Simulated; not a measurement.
Computed properties of GaN

GaN:
```
CELL_PARAMETERS angstrom
      5.47020     0.00000     0.00000
      0.00000     5.47020     0.00000
      0.00000     0.00000     3.18311
ATOMIC_POSITIONS crystal
  Ga 0.32061 0.67939 0.00000
  Ga 0.67939 0.32061 0.00000
  Ga 0.82061 0.82061 0.50000
  Ga 0.17939 0.17939 0.50000
  N  0.31751 0.31751 0.00000
  N  0.68249 0.68249 0.00000
  N  0.18249 0.81751 0.50000
  N  0.81751 0.18249 0.50000
```

Space group P4_2/mnm (No. 136); conventional cell a = 5.4702 Å, b = 5.4702 Å, c = 3.1831 Å, α = 90.00°, β = 90.00°, γ = 90.00°.

Method: the unnamed program at the PBEsol level (PAW). The cell and atoms are relaxed at this level. Other levels are named where they apply.

Cell and energy:

* **Volume per atom**: 11.91 Å³
* **Density**: 5.84 g/cm³
* **Formation energy from the elements (no fitted shifts)**: -0.52 eV/atom

Electronic structure:

- Band gap: 1.87 eV (smallest direct gap 1.88 eV)
- Valence-band maximum: on the M–Γ line, 89 % of the way from M
- Conduction-band minimum: at Γ
- Electron effective mass: 0.17 mₑ (isotropic)
- Electron effective mass with spin–orbit coupling: 0.17 mₑ (isotropic)
- Hole effective mass: 0.42, 1.7, 1.9 mₑ (principal values)
- Hole effective mass with spin–orbit coupling: 0.36, 0.47, 1.9 mₑ (principal values)
- HSE06 gap on the PBEsol cell: 3.18 eV
- Gap with spin–orbit coupling: 1.87 eV

Mechanics:

- Bulk modulus (Birch–Murnaghan fit) = 1740 kbar
- Pressure derivative B′ = 4.1
- Elastic constants (relaxed ions, GPa) = C11 = 261, C12 = 122, C13 = 117, C33 = 369, C44 = 85.1, C66 = 96.0
- Mechanical stability = stable (all eigenvalues of C positive)
- Hill bulk and shear moduli = 176 and 87.9 GPa
- Young's modulus = 226 GPa
- Poisson's ratio = 0.29
- Debye temperature from the elastic constants = 564 K

Dielectric response:

* **Electronic dielectric constant ε∞ (DFPT)**: 5.73 (xx = yy), 5.70 (zz)
* **Static dielectric constant ε0 (ions relaxed, cell fixed)**: 10.7 (xx = yy), 8.94 (zz)
* **Born charges (a third of the trace)**: Ga +2.63, N -2.63 e

Phonons:

* **Highest zone-centre frequency (without LO–TO term)**: 730 cm⁻¹
* **Zone-centre stability**: no imaginary mode at Γ
* **Dynamical stability on the path**: stable (no imaginary branch)
* **Zero-point energy**: 75.4 meV/atom
* **Vibrational entropy at 300 K**: 17.1 J/(K·mol of atoms)

The start of the workflow was typed in or built on a structure type; neither database checked (COD, Materials Project) lists it. It is not the phase usual at ambient conditions (space group No. 186, 216). Symmetry was held in the PBEsol relaxation. The references are the lowest solids computed at this level, not always the standard phases (solids in place of the gases). Spin–orbit coupling is left out wherever it is not named.

Potentials: the later of the program's two PAW sets.
